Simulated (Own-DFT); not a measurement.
# Strain and stress in 2H SiC, 72 atoms (C36Si36)

Calculated results; nothing here was measured. They come from Own-DFT, an in-house plane-wave density functional program, since retired, whose code no person has reviewed. Each row is one single-point run on a periodic cell that was not relaxed, without spin or spin-orbit coupling.

Settings of every run: PBE; PseudoDojo norm-conserving scalar-relativistic files; cutoff 42 hartree; 4 x 4 x 3 k mesh centred on Gamma; Fermi-Dirac smearing of 0.1 eV.

Known limits: forces on such cells passed a denser k mesh, each cell not checked; stress not checked against mesh or cutoff.

Unstrained cell vectors in Å: (9.248, 0.000, 0.000); (-4.624, 8.009, 0.000); (0.000, 0.000, 10.068). The unstrained cell has measured lattice constants (interpolated for alloys), not those of this functional. That, the random moves and any unrelaxed bonds set the pressure at no strain. Each run strains this cell uniformly, with the atoms carried along. Every atom was also moved at random, by a Gaussian of width 0.05 Å on each axis. Strain is the symmetric tensor, in per cent. Stress is positive in tension, and the pressure is minus a third of its trace.

```
run,e_xx (%),e_yy (%),e_zz (%),e_yz (%),e_xz (%),e_xy (%),s_xx (GPa),s_yy (GPa),s_zz (GPa),s_yz (GPa),s_xz (GPa),s_xy (GPa),P (GPa),E (meV/atom)
1,-0.03,0.75,0.65,-1.84,1.74,1.03,-2.07,-0.65,-4.34,-5.81,4.31,5.56,2.35,15.7
2,0.79,0.81,0.28,1.29,1.22,-0.33,0.84,2.19,-5.98,3.57,3.50,-2.22,0.99,0.0
3,-1.16,0.11,1.58,1.65,-1.98,-0.79,-9.23,-5.55,0.75,4.80,-5.73,-4.38,4.68,24.7
4,1.85,-0.57,-1.34,0.11,-1.85,-0.90,2.42,-6.16,-13.63,0.87,-5.97,-4.63,5.79,25.4
5,-1.78,-0.29,0.87,1.72,1.36,1.32,-16.59,-8.15,-3.16,6.10,4.86,8.53,9.30,40.6
6,1.49,0.46,-1.72,-1.47,1.34,1.16,1.70,0.82,-19.74,-4.27,4.30,6.05,5.74,44.2
7,-1.93,1.80,-0.61,1.99,-0.12,1.93,-13.82,1.74,-10.79,7.31,-1.70,8.58,7.62,32.4
8,1.64,-1.40,-0.79,1.90,1.47,-0.38,3.97,-11.30,-12.35,5.74,4.82,-0.94,6.56,13.9
9,-0.95,1.60,1.40,0.45,1.28,-0.58,-9.06,4.42,0.67,1.38,3.49,-3.94,1.32,11.1
10,0.91,1.76,0.02,1.97,-1.14,-1.35,1.78,6.15,-6.74,5.63,-3.19,-5.95,-0.40,17.5
11,-0.56,0.22,0.80,-0.64,-1.03,1.92,-8.86,-3.18,-2.72,-2.17,-3.68,10.05,4.92,33.1
12,1.25,1.51,-0.45,-1.06,-1.53,0.42,3.53,3.71,-8.96,-2.73,-4.10,1.72,0.57,24.4
13,1.86,-1.44,1.05,-0.77,0.32,-1.60,5.26,-8.78,-2.20,-3.33,0.65,-7.13,1.91,4.2
14,0.50,0.31,1.75,1.40,0.35,0.72,-1.34,-1.32,2.63,4.59,1.16,4.13,0.01,8.0
15,-1.66,-1.32,1.36,-1.22,-0.15,-1.61,-14.31,-15.37,-1.27,-4.52,-0.83,-7.80,10.31,44.1
16,1.06,0.37,0.62,-0.22,1.25,0.06,3.43,-2.11,-5.14,-0.77,4.12,0.53,1.27,7.5
17,0.66,-0.60,-1.41,1.40,-1.41,0.57,?,?,?,?,?,?,?,?
```

E is the free energy for each atom above the lowest run shown.

## Worked fit

Each stress component was fitted by least squares to a constant and the strains of the runs shown, as fractions, with shears doubled. Shear strains stay in the fit of a normal stress only where such slopes are resolved. The slopes, in GPa:

```
stress  at no strain  per e_xx  per e_yy  per e_zz  scatter
  s_xx          -5.0  581 ± 30   96 ± 33   86 ± 39     1.35
  s_yy          -4.9  155 ± 24  567 ± 26   50 ± 30     1.06
  s_zz          -7.9   17 ± 23   35 ± 25  574 ± 29     1.00
```

Each shear stress against twice its own strain: yz 159 ± 4, xz 151 ± 7, xy 261 ± 11 GPa. These are stiffnesses along x, y and z of the frame in which the cell vectors are given, which need not be the crystal's axes. The atoms are held to the strained lattice; where symmetry lets them move under strain, relaxing them would lower some slopes. The table should be nearly symmetric about its diagonal, and what it lacks of that shows the noise. A ninth of its sum, 240 ± 7 GPa, estimates the bulk modulus near the mean pressure of these runs, 3.9 GPa, so it lies above the value at zero pressure.

## Withheld run

Question: what normal stresses and pressure should run 17 give?

The fit gives s_xx = -3.0, s_yy = -8.0, s_zz = -16.1 and P = 9.0 GPa. The calculation gave -0.82, -8.74, -17.01 and P = 8.86 GPa.
